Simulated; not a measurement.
The relaxed structure here is a generated cell of Cu: the first start was made by placing the elements on the sites of a structure type, and the end was not matched to a known phase here, so it may be hypothetical. Known forms of Cu include space group No. 225.

The end point of a relaxation of Cu. Computed with r2SCAN (plane waves to 500 eV, PAW, scalar-relativistic).

```
CELL_PARAMETERS angstrom
      2.48725     0.00000     0.00000
     -1.24363     2.15402     0.00000
      0.00000     0.00000     8.94660
ATOMIC_POSITIONS crystal
  Cu 0.33333 0.66667 0.11645
  Cu 0.66667 0.33333 0.61645
  Cu 0.66667 0.33333 0.88355
  Cu 0.33333 0.66667 0.38355
```

Task: Find the space group and the Wyckoff positions (tolerance 0.01 Å).

Result: Space group P6₃/mmc (No. 194); a = 2.487 Å, b = 2.487 Å, c = 8.947 Å, α = 90.00°, β = 90.00°, γ = 120.00°

| atom | site | symmetry | x | y | z |
|---|---|---|---|---|---|
| Cu | 4f | 3m. | 0.3333 | 0.6667 | 0.1164 |

Task: Give the shortest distances between elements (the closest pairs, up to four, under 3.6 Å).

Result: Cu–Cu 2.39 Å.

- Volume per atom: 11.98 Å³
- Band gap: no gap (metallic)
- Density of states at the Fermi level: about 0.23 states/eV/atom (0.05 eV Fermi–Dirac broadening, 21×21×6 k-mesh)

No spin polarisation in the result.

The run could not lose the symmetry of its start, so the end can be a saddle point.
